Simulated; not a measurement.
TiSe$_{2}$:
```yaml
crystal:
  lattice:
    - [3.54666, 0.00000, 0.00000]
    - [-1.77333, 3.07150, 0.00000]
    - [0.00000, 0.00000, 6.14977]
  atoms:
    - { symbol: Ti, position: [0.00000, 0.00000, 0.00000] }
    - { symbol: Se, position: [0.33333, 0.66667, 0.24708] }
    - { symbol: Se, position: [0.66667, 0.33333, 0.75292] }
```

Relaxed with r²SCAN+D4. Special points in fractions of this cell's reciprocal vectors: Γ (0.000, 0.000, 0.000); M (0.500, 0.000, 0.000); K (0.333, 0.333, 0.000); A (0.000, 0.000, 0.500); L (0.500, 0.000, 0.500); H (0.333, 0.333, 0.500).

List the band energies nearest the Fermi level at these points for DFT-r²SCAN+D4 with spin–orbit coupling with PAW potentials.

In eV from the Fermi level; about four levels below and three above (degenerate sets whole), none deeper than 8.9 eV; points with the same levels are listed once.

| k | below | above |
|---|---|---|
| Γ | -2.58 -2.58 -0.30 -0.30 | 0.23 0.23 0.44 0.44 |
| M | -2.61 -2.61 -1.56 -1.56 | 0.14 0.14 1.36 1.36 |
| K | -2.75 -2.75 -2.61 -2.61 | 1.15 1.15 1.61 1.61 |
| A | -2.54 -2.54 -0.03 -0.03 | 0.28 0.28 0.44 0.44 0.44 0.44 |
| L | -1.22 -1.22 -0.07 -0.07 | 1.36 1.36 1.75 1.75 |
| H | -2.38 -2.38 -2.35 -2.35 | 1.15 1.15 1.33 1.33 |

Space group P-3m1 (CdI2 type). The cell was relaxed with r²SCAN+D4 under the symmetry of its start; of distortions, only those at the zone centre were tested. No spin polarisation was allowed.

Potentials: the later of the program's two PAW sets.
